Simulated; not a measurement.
Method: PBE, scalar-relativistic; no spin polarisation; PAW, 600 eV, Γ-centred 10×10×8 mesh, 0.05 eV Gaussian smearing. The datasets are the program's generated set soft_2.

A compound XCu2 has these computed properties.

| Quantity | Value |
| --- | --- |
| Space group | P6/mmm (No. 191) |
| Conventional cell | a = 4.431 Å, b = 4.431 Å, c = 4.697 Å, α = 90.00°, β = 90.00°, γ = 120.00° |
| Volume | 26.62 Å³/atom |
| Band gap | zero (metallic) |
| Density of states at the Fermi level | about 0.6 states/(eV·atom) |
| Bader charges | X 1.11; Cu -0.56 e |
| Formation energy from the elements (0 K, uncorrected) | 0.05 eV/atom (unstable against the elements) |
| Bulk modulus (Birch–Murnaghan) | 36 GPa |
| Pressure derivative B0′ | 4.4 |

Sites: X on 1a, Cu on 2d.

Task: Which element is X?
A. Th
B. Ra
C. Fr
D. Ac

Result: B. X is Ra, so the compound is RaCu2.

This is a trial structure made by placing the elements on a prototype's sites, so it needn't be the stable form.

Scalar-relativistic only: spin–orbit splittings of the heavy atoms' levels are missing.

Wall time of the runs with 3 atoms in the input, where recorded: PBE fixed-volume relaxation (7 runs), 32 to 59 s each; PBE single point, 84 s. They ran on 2 threads (processor not recorded). Each time covers all that its run computed. The program was a development build.
